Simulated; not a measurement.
This cell of PbS (rock salt) is off equilibrium:

```
PbS
1.0
    0.00000     2.99099     2.95112
    2.99099     0.00000     2.95112
    2.99099     2.99099     0.00000
Pb S
1 1
Direct
  0.00000   0.00000   0.00000
  0.50000   0.50000   0.50000
```

The numbers are results of PBE (plane waves to 420 eV, PAW, scalar-relativistic), not measurements. k mesh 10×10×10 (Γ-centred), Fermi-Dirac smearing 0.05 eV. Energies are smeared free energies. Stress and pressure are positive under compression. PbS was relaxed with its symmetry unable to fall. Spin-orbit coupling is left out, though Pb is heavy. The relaxation of PbS began in P3_121 and ended in this group.

Q: What is the stress tensor (GPa)?

A: 
```
   0.97     0.00     0.00
   0.00     0.97     0.00
   0.00     0.00     2.66
```
The pressure, a third of the trace, is 1.53 GPa.

Q: It is the relaxed cell deformed to V/V₀ = 0.973, (c/a)/(c/a)₀ = 0.987, c along z, fractional positions held. What is its energy relative to the relaxed cell?

A: 4.5 meV/atom.

(A scan under strain: stresses follow from slopes of the energy per volume, elastic moduli from its curvatures.)
